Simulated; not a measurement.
Here is the system:

Rb$_{2}$FeF$_{4}$:
```cif
data_F8Fe2Rb4
_chemical_formula_sum 'Rb4 Fe2 F8'
_space_group_name_H-M_alt 'P 1'
_space_group_IT_number 1
_cell_length_a 7.37011
_cell_length_b 7.37011
_cell_length_c 5.98924
_cell_angle_alpha 90.000
_cell_angle_beta 90.000
_cell_angle_gamma 132.053
loop_
_space_group_symop_operation_xyz
  'x, y, z'
loop_
_atom_site_label
_atom_site_type_symbol
_atom_site_fract_x
_atom_site_fract_y
_atom_site_fract_z
_atom_site_occupancy
Rb1 Rb 0.35707 0.64293 0.00000 1
Rb2 Rb 0.64293 0.35707 0.00000 1
Fe1 Fe 0.00000 0.00000 0.00000 1
F1 F 0.14795 0.85205 0.00000 1
F2 F 0.85205 0.14795 0.00000 1
F3 F 0.25000 0.25000 0.75000 1
F4 F 0.75000 0.75000 0.75000 1
Rb3 Rb 0.85707 0.14293 0.50000 1
Rb4 Rb 0.14293 0.85707 0.50000 1
Fe2 Fe 0.50000 0.50000 0.50000 1
F5 F 0.64795 0.35205 0.50000 1
F6 F 0.35205 0.64795 0.50000 1
F7 F 0.75000 0.75000 0.25000 1
F8 F 0.25000 0.25000 0.25000 1
```
The run is spin-polarised; directions of the spins, atom by atom: 0 0 ↑ 0 0 0 0 0 0 ↓ 0 0 0 0.

This is the r²SCAN-relaxed structure.

Q: All from r²SCAN in a plane-wave PAW code, unless another level is named. Estimate the band gap.

A: 1.39 eV (indirect).

Q: And the smallest direct gap on the standard path?

A: 1.42 eV.

Q: Predict where in the Brillouin zone the conduction-band minimum lies, with the labels of the C-centred orthorhombic magnetic cell given above (not those of I4/mmm).

A: at Z, which is (0, 0, 1/2) in the reciprocal vectors of that cell.

Space group I4/mmm. The first step of the workflow began from a Materials Project structure, measured or hypothetical; the Crystallography Open Database copy checked does not list it. Its standing as an ambient phase is unchecked. Symmetry was held in the r²SCAN relaxation, as lowered by the spin order; whether a distortion lowers the energy is not shown. The final state is antiferromagnetic, chosen from 5 collinear starts compared on coarse meshes (ties went to the first, and starts can fall back to one state), not a proven ground state. Other orbital occupations within this spin state were not tried. No Hubbard U is applied. Scalar-relativistic: spin–orbit coupling is off unless named, which matters more the heavier the elements.

Potentials: the later of the program's two PAW sets.
